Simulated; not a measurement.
An input:

Input:
```yaml
crystal:
  lattice:
    - [3.2000505894, 0.0, 0.0]
    - [-1.6000252947, 2.7713251038, 0.0]
    - [0.0, 0.0, 7.5913628362]
  atoms:
    - { symbol: B, position: [0.3333333333, 0.6666666667, 0.25] }
    - { symbol: P, position: [0.6666666667, 0.3333333333, 0.25] }
    - { symbol: P, position: [0.3333333333, 0.6666666667, 0.75] }
    - { symbol: B, position: [0.6666666667, 0.3333333333, 0.75] }
kpoints:
  mp_grid: { grid: [10, 10, 4] }
  band_path:
    path:
      - [[0.0, 0.0, 0.0], [0.5, 0.0, 0.0], [0.3333333333, 0.3333333333, 0.0], [0.0, 0.0, 0.0], [0.0, 0.0, 0.5], [0.5, 0.0, 0.5], [0.3333333333, 0.3333333333, 0.5], [0.0, 0.0, 0.5]]  # Γ-M-K-Γ-A-L-H-A
      - [[0.5, 0.0, 0.5], [0.5, 0.0, 0.0]]  # L-M
      - [[0.3333333333, 0.3333333333, 0.5], [0.3333333333, 0.3333333333, 0.0]]  # H-K
      - [VBM, CBM]
    npoints: 12
basis: { xc_grid: 2 }
hamiltonian:
  xc: pbe
  dispersion: d3bj
  pseudopotentials: { paw: { folder: ./paw }, kind: paw }
scf:
  n_extra_bands: 8
  convergence: { dr2_threshold: 0.0000000001 }
  occupations: { method: fixed }
checkpoint: { write: static.run }
output:
  forces: true
  stress: true
  eigenvalues: true
  cutoff_correction: 700 eV
  dos:
    e_range: [-15.0, 12.0]
    de: 0.05
    nscf_kmesh: { grid: [15, 15, 6] }
    projected: { site_lists: { cell: [B, P] } }
```

### Question
How many symmetry operations and irreducible k-points will the run report?

### Answer
24 operations, 42 of 400 k-points.

### Question
With a cutoff of 420 eV, how many plane waves at Γ?

### Answer
1321.

It took very roughly 15 core-seconds on shared server cores.

Space group P6_3/mmc. The start of the workflow was typed in or built on a structure type; neither database checked (COD, Materials Project) lists it. It is not the phase usual at ambient conditions (space group No. 216). Symmetry was held in the PBE+D3(BJ) relaxation; whether a distortion lowers the energy is not shown.

Potentials: the earlier of the program's two PAW sets.

The program is a plane-wave DFT code.
